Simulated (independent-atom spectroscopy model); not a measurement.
# X-ray reflectivity of MoSe₂ / AlAs / Ta / SrTiO₃

Calculated: specular X-ray reflectivity by Parratt recursion with Névot-Croce roughness and Henke factors; no beam divergence or background; θ is the grazing angle of incidence, not 2θ. Photon energy 17479.3 eV; layers from the top.

| layer | density (g/cm³) | thickness (nm) | roughness of its top (nm) |
| --- | --- | --- | --- |
| MoSe₂ | 6.61 | 1.63 | 0.31 |
| AlAs | 3.58 | 22.1 | 0.54 |
| Ta | 15.75 | 4.87 | 0.96 |
| SrTiO₃ | 5.12 | substrate | 0.56 |

```tsv
θ (°)	log₁₀ R
0.07	-0.03
0.09	-0.04
0.11	-0.08
0.13	-0.29
0.15	-0.30
0.17	-0.30
0.19	-0.66
0.21	-0.44
0.23	-0.56
0.25	-0.99
0.27	-0.86
0.29	-0.90
0.31	-1.42
0.33	-1.62
0.35	-1.42
0.37	-1.76
0.39	-3.08
0.41	-2.28
0.43	-2.27
0.45	-3.06
0.47	-2.93
0.49	-2.83
0.51	-3.60
0.53	-2.95
0.55	-2.73
0.57	-3.29
0.59	-3.84
0.61	-2.91
0.63	-2.97
0.65	-4.02
0.67	-3.62
0.69	-3.16
0.71	-3.47
0.73	-5.21
0.75	-3.68
0.77	-3.57
0.79	-4.25
0.81	-4.36
0.83	-3.86
0.85	-4.14
0.87	-4.95
0.89	-4.21
0.91	-4.18
0.93	-4.92
0.95	-4.73
0.97	-4.34
0.99	-4.65
1.01	-5.49
1.03	-4.68
1.05	-4.64
```

The reflectivity stays below one half from 0.15° on. Away from its ends the grid shows 13 minima deeper than 0.02 in log₁₀ R, and log₁₀ R is -4.6 at 1.05°. Above the critical angle this step would barely resolve the fastest fringes.
